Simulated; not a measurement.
**TiO2 with Sb replacing Ti: gradients before and after relaxing the atoms**

Start: a supercell of TiO2 (rutile type, P4_2/mnm) built from a structure deposited in the COD, with all atoms left at the host's positions.

Space group Pmmm (No. 47); a = 6.4944, b = 6.4944, c = 8.8722 Å.

| site | Wyckoff | site symmetry | x | y | z |
| --- | --- | --- | --- | --- | --- |
| Sb | 1a | mmm | 0.0000 | 0.0000 | 0.0000 |
| Ti2 | 2q | mm2 | 0.0000 | 0.0000 | 0.3333 |
| Ti4 | 1f | mmm | 0.5000 | 0.5000 | 0.0000 |
| Ti5 | 2t | mm2 | 0.5000 | 0.5000 | 0.3333 |
| Ti7 | 2s | mm2 | 0.5000 | 0.0000 | 0.1667 |
| Ti8 | 1d | mmm | 0.5000 | 0.0000 | 0.5000 |
| Ti10 | 2r | mm2 | 0.0000 | 0.5000 | 0.1667 |
| Ti11 | 1g | mmm | 0.0000 | 0.5000 | 0.5000 |
| O13 | 2i | 2mm | 0.3050 | 0.0000 | 0.0000 |
| O14 | 4w | .m. | 0.3050 | 0.0000 | 0.3333 |
| O16 | 2k | 2mm | 0.8050 | 0.5000 | 0.0000 |
| O17 | 4x | .m. | 0.8050 | 0.5000 | 0.3333 |
| O19 | 4v | m.. | 0.5000 | 0.3050 | 0.1667 |
| O20 | 2p | m2m | 0.5000 | 0.3050 | 0.5000 |
| O22 | 4u | m.. | 0.0000 | 0.8050 | 0.1667 |
| O23 | 2n | m2m | 0.0000 | 0.8050 | 0.5000 |

One atom of each set is listed.

Method: Kohn–Sham DFT, PBE, plane waves and PAW, scalar-relativistic, 420 eV cutoff, Γ-centred 3×3×2 k-points, Fermi–Dirac smearing 0.01 eV, cell charge +1.

The largest force at the start is 2.2 eV/Å. Relaxing the ions at fixed cell moves them by 0.058 Å at most (atom 3, Ti) and 0.022 Å rms.

```json
{"site": "Sb", "moved (Å)": "0.000", "first shell before": "6 O at 1.95–1.98 Å", "first shell after": "6 O at 1.98 Å", "V_zz before (10²¹ V/m²)": "5.38", "η before": "0.78"}
{"site": "Ti2", "moved (Å)": "0.058", "first shell before": "6 O at 1.95–1.98 Å", "first shell after": "6 O at 1.90–1.98 Å", "V_zz before (10²¹ V/m²)": "-2.44", "η before": "0.32"}
{"site": "Ti7", "moved (Å)": "0.048", "first shell before": "6 O at 1.95–1.98 Å", "first shell after": "6 O at 1.92–1.98 Å", "V_zz before (10²¹ V/m²)": "-1.65", "η before": "0.24"}
{"site": "Ti8", "moved (Å)": "0.000", "first shell before": "6 O at 1.95–1.98 Å", "first shell after": "6 O at 1.95–1.97 Å", "V_zz before (10²¹ V/m²)": "-1.90", "η before": "0.03"}
{"site": "Ti10", "moved (Å)": "0.003", "first shell before": "6 O at 1.95–1.98 Å", "first shell after": "6 O at 1.95–1.97 Å", "V_zz before (10²¹ V/m²)": "-2.74", "η before": "0.69"}
{"site": "Ti11", "moved (Å)": "0.000", "first shell before": "6 O at 1.95–1.98 Å", "first shell after": "6 O at 1.94–1.98 Å", "V_zz before (10²¹ V/m²)": "-2.45", "η before": "0.59"}
{"site": "O13", "moved (Å)": "0.004", "first shell before": "2 Ti at 1.95 Å, 1 Sb at 1.98 Å", "first shell after": "2 Ti at 1.98 Å, 1 Sb at 1.98 Å", "V_zz before (10²¹ V/m²)": "7.94", "η before": "0.49"}
{"site": "O19", "moved (Å)": "0.009", "first shell before": "3 Ti at 1.95–1.98 Å", "first shell after": "3 Ti at 1.95–1.97 Å", "V_zz before (10²¹ V/m²)": "2.34", "η before": "0.86"}
{"site": "O22", "moved (Å)": "0.032", "first shell before": "2 Ti at 1.95–1.98 Å, 1 Sb at 1.95 Å", "first shell after": "2 Ti at 1.97–1.98 Å, 1 Sb at 1.98 Å", "V_zz before (10²¹ V/m²)": "7.06", "η before": "0.75"}
{"site": "O23", "moved (Å)": "0.003", "first shell before": "3 Ti at 1.95–1.98 Å", "first shell after": "3 Ti at 1.90–1.98 Å", "V_zz before (10²¹ V/m²)": "-2.66", "η before": "0.82"}
```

Question: How do the gradients change?

Answer: 

```
site  V_zz after  η after  change of V_zz
  Sb       -2.72     0.23               –
 Ti2       -2.30     0.00           +0.14
 Ti7       -1.41     0.64           +0.24
 Ti8       -1.21     0.92           +0.69
Ti10       -2.11     0.04           +0.63
Ti11        3.20     0.94               –
 O13        8.48     0.53           +0.54
 O19        2.35     0.92           +0.01
 O22        7.21     0.76           +0.15
 O23        2.62     0.83               –
```

The largest change of V_zz along a kept axis is on Ti8, from -1.90 to -1.21. The whole tensor moves most on Sb, by 4.33 along its most changed direction. In per cent, |V_zz| changes by -36 to -6 on Ti, 0 to +7 on O (all sites that start above 0.5, bar those whose gradient vanishes or changes sign or whose main axis turns by over 40°). Where |V_zz| stays above 0.1 and the axes keep their order, η moves most on Ti8, from 0.03 to 0.92. On Sb, O23, Ti11 the largest principal value lies along another axis in the second run, so the two V_zz can't be compared directly. The table leaves out 6 of the 16 sites, with |V_zz| up to 2.71; their tensors move by 0.33 at most along any direction. The statements above cover all sites.

The defect repeats with the cell of 36 atoms, so it feels its images: sites between two images don't show the values beside a lone defect, and zeros or small values of η there can come from the images' arrangement. O and Ti carry a gradient in the pure host already, so the values there aren't the defect's effect alone. A uniform background compensates the cell's charge. Without spin–orbit coupling (the program notes it for Sb) the gradients can shift by some per cent, and by up to a factor of two, as the program warns. With these PAW files V_zz is typically within 2 to 3 % of all-electron values, but misses above 10 % occur on Sb.
Before: The cell keeps the host's lattice, where the PBE pressure is 10 GPa (in a charged cell this depends on the convention for the mean potential). The neighbours have not yet relaxed around the defect (largest force 2.2 eV/Å), so a real crystal will differ.
After: The relaxation keeps the site symmetry mmm of the start, so the impurity can't leave its site; a start off the site could end lower. The cell keeps the host's lattice, where the PBE pressure is 9 GPa (in a charged cell this depends on the convention for the mean potential).

Cost: of two timed runs behind this (inputs of 36 atoms), the shorter took 92 s of wall time and the longer 5.2 min, on one thread of Arm Neoverse V1. Launch command: `dft run input.yaml --threads 1 --pin off --max-ram 3072MiB --backend cpu --events-out ev --progress --plain --runs-dir out`. The machines were shared with other jobs. The program was a development build.
